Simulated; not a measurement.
MnF₂:
```xyz
12
Lattice="4.9154 0.0000 0.0000 0.0000 5.7991 0.0000 0.0000 0.0000 5.3179" Properties=species:S:1:pos:R:3 pbc="T T T"
Mn     2.4577     0.9782     3.9884
Mn     2.4577     4.8208     1.3295
Mn     0.0000     1.9213     1.3295
Mn     0.0000     3.8778     3.9884
F      3.5773     0.6388     0.4311
F      1.3381     5.1603     4.8868
F      3.7958     2.2607     3.0900
F      1.1196     3.5383     2.2279
F      1.1196     2.2607     4.8868
F      3.7958     3.5383     0.4311
F      1.3381     0.6388     2.2279
F      3.5773     5.1603     3.0900
```
The run started spin-polarised and ended antiferromagnetic, with the first two Mn atoms opposite in spin to the other two.

Relaxed with PBEsol. Special points in fractions of this cell's reciprocal vectors: Γ (0.000, 0.000, 0.000); Z (0.000, 0.500, 0.000); D (0.000, 0.500, 0.500); B (0.000, 0.000, 0.500); A (-0.500, 0.000, 0.500); E (-0.500, 0.500, 0.500); C2 (-0.500, 0.500, 0.000); Y2 (-0.500, 0.000, 0.000).

List the band energies nearest the valence-band maximum at these points for the unnamed program at the PBEsol level (PAW).

In eV from the valence-band maximum; about four levels below and three above (degenerate sets whole), none deeper than 8.9 eV; points with the same levels are listed once.

```csv
k,below,above
Γ ↑,-0.48 -0.32 -0.18 -0.17,2.06 2.74 2.81
Z ↑,-0.44 -0.38 -0.13 -0.12,2.80 2.80 2.84
D ↑,-0.38 -0.38 -0.12 -0.12,2.70 2.70 2.87 2.87
B ↑,-0.50 -0.50 -0.04 -0.04,2.63 2.63 2.86 2.86
A ↑,-0.42 -0.42 -0.13 -0.13,2.69 2.69 2.89 2.89
E ↑,-0.55 -0.55 -0.11 -0.11,2.75 2.75 2.90 2.90
C2 ↑,-0.45 -0.41 -0.27 -0.08,2.81 2.81 2.86
Y2 ↑,-0.46 -0.28 -0.12 -0.05,2.77 2.80 2.81
```

Space group Pbcn. The workflow started from a Materials Project entry (that database holds measured and hypothetical structures alike); the Crystallography Open Database copy checked does not list it. COD files the formula under space group No. 136, so this cell is another polymorph or a model. Its standing as an ambient phase is unchecked. The cell was relaxed with PBEsol under the symmetry of its start, as lowered by the spin order; its stability against distortions is not shown here. Spin order of the final state: antiferromagnetic, chosen from 4 collinear starts compared on coarse meshes (ties went to the first, and starts can fall back to one state), not a proven ground state. No Hubbard U is applied. Point labels and valley counts follow the cell and symmetry of the run, lower than the named group.

Potentials: the later of the program's two PAW sets.
